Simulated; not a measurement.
**How far is this GaB₅Sb₆ from the hull?**

Theory: DFT PBE, scalar-relativistic, plane waves, PAW. All cells share a 420 eV cutoff and Γ-centred k meshes spaced at most about 0.3 Å⁻¹ (about 0.25 or finer for metals, 2π included). No spin polarisation.

The zero of energy is the elements' standard structures at the same level; no fitted shifts are applied.

Temperature and zero-point effects are left out. Spin–orbit coupling, which can matter for Sb, is left out.

The competitors are the elements and 3 reference phases of this chemical system (from databases or known types: Ga3Sb, GaSb, GaSb3), relaxed at the same level; other known phases may be missing.

The candidate was reached from: Ga and B ordered on zinc blende sites.

```
Ga B Sb
1.0
     2.71577   -8.13050    0.00000
     2.71577    8.13050    0.00000
     0.00000    0.00000    5.43349
Ga B Sb
1 5 6
Direct
  0.00000 0.00000 0.50000
  0.82798 0.17202 0.00000
  0.50000 0.50000 0.00000
  0.66865 0.33135 0.50000
  0.17202 0.82798 0.00000
  0.33135 0.66865 0.50000
  0.82205 0.64104 0.22992
  0.50000 0.00000 0.26012
  0.64104 0.82205 0.77008
  0.17796 0.35896 0.22992
  0.35896 0.17796 0.77008
  0.00000 0.50000 0.73988
```

Problem. Into what would it decompose?

Solution. Its formation energy is 0.365 eV/atom. The lowest competing mixture at this composition is this:

```json
{"phase": "B", "space group": "-", "source": "element", "share of atoms": "0.4167", "ΔE_f (eV/atom)": "0.000"}
{"phase": "Sb", "space group": "-", "source": "element", "share of atoms": "0.4167", "ΔE_f (eV/atom)": "-0.0015"}
{"phase": "GaSb", "space group": "F-43m (No. 216)", "source": "COD", "share of atoms": "0.1667", "ΔE_f (eV/atom)": "-0.166"}
```

The lowest database cell of Sb (-0.0015) lies slightly below the reference, hence the non-zero entry.

The mixture lies at -0.028 eV/atom, and the candidate lies 0.39 eV/atom above it. The candidate matches no cell in the subsets of the Crystallography Open Database and the Materials Project at hand. A phase this far over the hull is unlikely to be made.
